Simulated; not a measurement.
The relaxed structure here is a generated cell of GeSe: the first start was made by placing the elements on the sites of a structure type, and the end was not matched to a known phase here, so it may be hypothetical. Known forms of GeSe include space group No. 62.

A relaxed structure of GeSe. Calculation: PBEsol (plane waves to 420 eV, PAW, scalar-relativistic).

```cif
data_Ge2Se2
_chemical_formula_sum 'Se2 Ge2'
_space_group_name_H-M_alt 'P 1'
_space_group_IT_number 1
_cell_length_a 4.84706
_cell_length_b 4.84706
_cell_length_c 4.84706
_cell_angle_alpha 110.395
_cell_angle_beta 109.789
_cell_angle_gamma 108.237
loop_
_space_group_symop_operation_xyz
  'x, y, z'
loop_
_atom_site_label
_atom_site_type_symbol
_atom_site_fract_x
_atom_site_fract_y
_atom_site_fract_z
_atom_site_occupancy
Se1 Se 0.53108 0.78108 0.75000 1
Se2 Se 0.46892 0.21892 0.25000 1
Ge1 Ge 0.02787 0.77787 0.25000 1
Ge2 Ge 0.97213 0.22213 0.75000 1
```

Problem. Determine the symmetry and give the standard cell with its independent sites.

Solution. Space group Imma (No. 74); a = 5.5329 Å, b = 5.5749 Å, c = 5.6818 Å, α = β = γ = 90.00°

| atom | site | symmetry | x | y | z |
|---|---|---|---|---|---|
| Se | 4e | mm2 | 0.0000 | 0.2500 | 0.2189 |
| Ge | 4e | mm2 | 0.0000 | 0.7500 | 0.2221 |

Problem. Give the shortest distances between elements (the closest pairs, up to four, under 3.6 Å).

Solution. Ge–Se 2.51 Å; Ge–Ge 2.78 Å; Se–Se 2.79 Å.

| Item | Value |
|---|---|
| Volume per atom | 21.91 Å³ |
| Band gap | no gap (metallic) |
| Density of states at the Fermi level | about 0.26 states/eV/atom (0.05 eV Fermi–Dirac broadening, 12×12×12 k-mesh) |

No spin polarisation in the result.

The run could not lose the symmetry of its start, so the end can be a saddle point.

It was reached from a disturbed copy of a Fd-3m (No. 227) cell (AFLOW prototype AB_cF16_227_a_b (B32, as in NaTl)), against which it lies -0.36 eV/atom.
